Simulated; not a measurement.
ZnCl₂:
```
ZnCl2
1.0
   -2.79673     2.79673     4.97447
    2.79673    -2.79673     4.97447
    2.79673     2.79673    -4.97447
Zn Cl
2 4
Direct
  0.75000   0.25000   0.50000
  0.00000   0.00000   0.00000
  0.10340   0.12500   0.47840
  0.87500   0.35340   0.97840
  0.64660   0.62500   0.52160
  0.37500   0.89660   0.02160
```

Relaxed with PBEsol. Special points in fractions of this cell's reciprocal vectors: Γ (0.000, 0.000, 0.000); X (0.000, 0.000, 0.500); P (0.250, 0.250, 0.250); N (0.000, 0.500, 0.000); M (0.500, 0.500, -0.500); S (0.329, 0.671, -0.329); S0 (-0.329, 0.329, 0.329); R (-0.158, 0.158, 0.500); G (0.500, 0.500, -0.158).

List the band energies nearest the valence-band maximum at these points for plane-wave PAW PBEsol.

In eV from the valence-band maximum; about four levels below and three above (degenerate sets whole), none deeper than 8.9 eV; points with the same levels are listed once.

| k | below | above |
|---|---|---|
| Γ | -1.03 -1.03 -0.09 -0.09 0.00 | 4.06 6.38 6.50 |
| X | -0.49 -0.49 -0.33 -0.33 | 5.55 5.55 8.02 8.02 |
| P | -0.46 -0.46 -0.44 -0.44 | 5.58 5.58 7.89 7.89 |
| N | -0.62 -0.56 -0.38 -0.33 | 5.50 6.36 7.25 |
| M | -0.94 -0.94 -0.49 -0.49 | 5.85 5.85 6.31 6.31 |
| S | -0.83 -0.58 -0.43 -0.29 | 5.67 6.19 6.75 |
| R | -0.52 -0.52 -0.36 -0.36 | 5.69 5.69 7.65 7.65 |

Space group I-42d. Its axis ratio c/a = 1.78 departs by over 6 % from that of the usual cell of this phase: another minimum, or an error of the functional. The cell was relaxed with PBEsol under the symmetry of its start; whether a distortion lowers the energy is not shown.

Potentials: the later of the program's two PAW sets.
